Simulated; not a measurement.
Si2N2O:
```yaml
crystal:
  lattice:
    - [4.48145, -2.77404, 0.00000]
    - [4.48145, 2.77404, 0.00000]
    - [0.00000, 0.00000, 4.89638]
  atoms:
    - { symbol: Si, position: [0.02656, 0.32740, 0.27092] }
    - { symbol: Si, position: [0.97344, 0.67260, 0.77092] }
    - { symbol: Si, position: [0.67260, 0.97344, 0.27092] }
    - { symbol: Si, position: [0.32740, 0.02656, 0.77092] }
    - { symbol: N, position: [0.09572, 0.34283, 0.61515] }
    - { symbol: N, position: [0.90428, 0.65717, 0.11515] }
    - { symbol: N, position: [0.65717, 0.90428, 0.61515] }
    - { symbol: N, position: [0.34283, 0.09572, 0.11515] }
    - { symbol: O, position: [0.79005, 0.20995, 0.22057] }
    - { symbol: O, position: [0.20995, 0.79005, 0.72057] }
```

Relaxed with PBE. Special points in fractions of this cell's reciprocal vectors: Γ (0.000, 0.000, 0.000); Y (0.500, 0.500, 0.000); F0 (0.346, 0.654, 0.000); Δ0 (-0.346, 0.346, 0.000); Z (0.000, 0.000, 0.500); B0 (-0.346, 0.346, 0.500); G0 (0.346, 0.654, 0.500); T (0.500, 0.500, 0.500); S (0.000, 0.500, 0.000); R (0.000, 0.500, 0.500).

Question: List the band energies nearest the valence-band maximum at these points for PBE (plane waves, PAW).

Answer: In eV from the valence-band maximum; about four levels below and three above (degenerate sets whole), none deeper than 8.9 eV; points with the same levels are listed once.

```json
[
 {"k": "Γ", "below": "-1.70 -1.05 -0.82 0.00", "above": "4.91 6.29 6.52"},
 {"k": "Y", "below": "-2.18 -0.94 -0.46 -0.27", "above": "6.23 6.59 6.85"},
 {"k": "F0", "below": "-2.08 -1.08 -0.67 -0.53", "above": "6.50 6.81 7.11"},
 {"k": "Z", "below": "-1.42 -1.42 -0.23 -0.23", "above": "5.71 5.71 6.25 6.25"},
 {"k": "B0", "below": "-1.30 -1.30 -1.01 -1.01", "above": "6.51 6.51 7.01 7.01"},
 {"k": "T", "below": "-1.56 -1.56 -0.62 -0.62", "above": "5.95 5.95 6.90 6.90"},
 {"k": "S", "below": "-1.82 -1.29 -0.69 -0.42", "above": "6.80 6.84 6.87"},
 {"k": "R", "below": "-1.44 -1.44 -0.68 -0.68", "above": "6.82 6.82 6.88 6.88"}
]
```

Space group Cmc2_1. The first step of the workflow began from a Materials Project structure, measured or hypothetical; the Crystallography Open Database files this formula in space group No. 36, but the cells were not matched. Its standing as an ambient phase is unchecked. The PBE relaxation kept the symmetry of its start; whether a distortion lowers the energy is not shown.

Potentials: the earlier of the program's two PAW sets.
